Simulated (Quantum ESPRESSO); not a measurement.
Field gradients of CsCaH₃ from a PBE PAW density (pw.x of a modified build of Quantum ESPRESSO, JTH datasets) with the all-electron reconstruction of Petrilli and co-workers, 30 Ha, k-mesh 5×5×5 through Γ:

```
CELL_PARAMETERS angstrom
      4.57498     0.00000     0.00000
      0.00000     4.57498     0.00000
      0.00000     0.00000     4.71361
ATOMIC_POSITIONS crystal
  Cs 0.00000 0.00000 0.00000
  Ca 0.50000 0.50000 0.50000
  H  0.50000 0.00000 0.50000
  H  0.00000 0.50000 0.50000
  H  0.50000 0.50000 0.00000
```
The cell was made here from a computed Materials Project entry: strained by +2 % along the cube axis and by -1 % across it, atoms relaxed (PBE without dispersion, pw.x of Quantum ESPRESSO, symmetry kept). The parent is CsCaH3 in Pm-3m; whether this form has been observed was not checked. Stability against distortions was not tested.

Vzz is the sum of three terms, each taken along its main axis: the smooth valence density, the ions (nucleus and frozen core) with the augmentation charges of all other spheres, and the all-electron minus smooth density in the atom's own sphere. The split hangs on the datasets.  Cores are frozen. Against all-electron runs on small test molecules, this scheme's |Vzz| missed by −3 to +1 % on H. Ca had no test against all-electron runs.

```csv
site,smooth valence density,ions and other spheres,own sphere,Vzz (a.u.)
Ca (atom 2),0.005,-0.005,___,___
"H1 (atoms 3, 4)",-0.293,0.332,___,___
H2 (atom 5),-0.253,0.284,___,___
```

Q: Fill in the missing entries.

A: 
- Ca (atom 2), own sphere: 0.096
- Ca (atom 2), Vzz (a.u.): 0.096
- H1 (atoms 3, 4), own sphere: 0.000
- H1 (atoms 3, 4), Vzz (a.u.): 0.039
- H2 (atom 5), own sphere: 0.000
- H2 (atom 5), Vzz (a.u.): 0.031
